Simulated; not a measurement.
Data:

PbS (rock salt), conventional cell a = b = c = 6.009 Å, α = β = γ = 90.00°. The calculation uses the primitive cell of 2 atoms, to which meshes and values per cell refer.

This relaxed cell (volume V₀) is scaled evenly in all directions, its shape held. Symmetry pins the atoms to their sites.

These are PBE (plane waves to 420 eV, PAW, scalar-relativistic) values and carry that method's errors. k mesh 10×10×10 (Γ-centred), Fermi-Dirac smearing 0.05 eV. E stands for the smeared free energy. Compression counts positive. PbS was relaxed with its symmetry unable to fall. Spin-orbit coupling is left out, though Pb is heavy. The relaxation of PbS began in P3_121 and ended in this group. ΔE is measured from the relaxed starting cell.

The scan covers V/V₀ from 0.900 to 1.100 in 9 points.

### Question
What pressure does the cell carry at V/V₀ = 0.900?

### Answer
6.94 GPa.

### Question
What is ΔE at V/V₀ = 1.100?

### Answer
37.8 meV/atom.

### Question
What is ΔE at V/V₀ = 0.900?

### Answer
53.6 meV/atom.

(Under strain, the slope of the energy per volume gives the stress and its curvature an elastic modulus.)
